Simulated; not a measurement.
GaN: Y on a Ga site

All numbers below come from DFT PBE, scalar-relativistic, plane waves, PAW. (420 eV cutoff, 3×3×3 k-mesh, Gaussian smearing of 0.01 eV, collinear spin in charge +1, -1 alone)

Host crystal, relaxed:

```
CELL_PARAMETERS angstrom
0.00000 2.27424 2.27424
2.27424 0.00000 2.27424
2.27424 2.27424 0.00000
ATOMIC_POSITIONS crystal
Ga 0.00000 0.00000 0.00000
N 0.75000 0.75000 0.75000
```

Supercell of 8 atoms, rows in host cell vectors: 1 -1 1; -1 -1 1; 1 -1 -1. Atoms relax at the host's cell, keeping the symmetry that the supercell leaves at the site. The host's Kohn–Sham gap is 1.54 eV.

Defect: Y on a Ga site, charge -1.

Command:

```bash
dft run input.yaml --threads 4 --pin off --max-ram 8192MiB --backend cpu --events-out ev --progress --plain --runs-dir out
```

The input:

```yaml
crystal:
  lattice:
    - [0.0, 4.5484769843, 0.0]
    - [0.0, 0.0, -4.5484769843]
    - [-4.5484769843, 0.0, 0.0]
  atoms:
    - { symbol: "Y", position: [0.5, 1.0, 0.5], spin: 0.2 }
    - { symbol: Ga, position: [0.0, 1.0, 0.0] }
    - { symbol: Ga, position: [0.5, 0.5, 0.0] }
    - { symbol: Ga, position: [0.0, 0.5, 0.5] }
    - { symbol: "N", position: [0.7697204836, 0.7302795164, 0.7697204836], spin: 0.2 }
    - { symbol: "N", position: [0.2302795164, 0.7302795164, 0.2302795164], spin: 0.2 }
    - { symbol: "N", position: [0.7697204836, 0.2697204836, 0.2302795164], spin: 0.2 }
    - { symbol: "N", position: [0.2302795164, 0.2697204836, 0.7697204836], spin: 0.2 }
  host:
    lattice:
      - [0.0, 2.2742384922, 2.2742384922]
      - [2.2742384922, 0.0, 2.2742384922]
      - [2.2742384922, 2.2742384922, 0.0]
    atoms:
      - { symbol: Ga, position: [0.0, 0.0, 0.0] }
      - { symbol: "N", position: [0.75, 0.75, 0.75] }
total_charge: -1
basis:
  ecutwfc: 420
  xc_grid: 2
kpoints:
  mp_grid: { grid: [3, 3, 3], shift: [0.0, 0.0, 0.0] }
hamiltonian:
  xc: pbe
scf:
  occupations: { method: gaussian, width: 0.01 }
output:
  forces: true
  stress: false
  eigenvalues: true
  populations: true
  charged_corrections:
    defect_position: [0.5, 1.0, 0.5]
    epsilon: [[10.9988, 0.0, 0.0], [0.0, 10.9988, 0.0], [0.0, 0.0, 10.9988]]
  write_density: true
  write_potential: true
  elf: true
  volumetric_format: npy
magnetization:
  spin_polarized: true
relax:
  adjacent_minimum: "off"
  f_tol: 0.025
  max_steps: 45
```

From the output:

```
Warning: RAYON_NUM_THREADS=4 ignored (pool sized by the plan → 4); use --threads N
Crystal: 8 atoms, lattice volume = 94.102 Å³
Basis set: ecut = 420 eV, 1839 PW (Γ), exchange–correlation on 64×64×64 points (8 copies of the dense FFT grid, shifted against one another)
Bands: 44, of which v1, the nominal top of the filled ones, is band 36 counted from 1 (35 counted from 0)
Symmetry: 24 space group operations
Space group: P-43m (ITA 215), of the structure as read, at distance tolerance 4.5e-5 Å
k-points: 4 of 27 (time reversal used)
relax step   1: F+E_penalty+E_count = -16723.12422787 eV  Δ(F+E_penalty+E_count) = +0.000e0 eV  max|allowed force component| = 1.861e-2 eV/Å  Δτ_max = 0.0000 Å
relax step   2: F+E_penalty+E_count = -16723.12422787 eV  Δ(F+E_penalty+E_count) = -1.543e-9 eV  max|allowed force component| = 1.860e-2 eV/Å  Δτ_max = 0.0000 Å
SCF converged after 2 iterations
Free energy (F): -16723.124228 eV
E sigma→0 (E₀):  -16723.123987 eV
Fermi energy:    14.670537 eV
```

The relaxation gained 0.00 eV in 2 steps. It took 3 s on 4 threads of Arm Neoverse V1 (shared host), peak memory 0.42 GiB.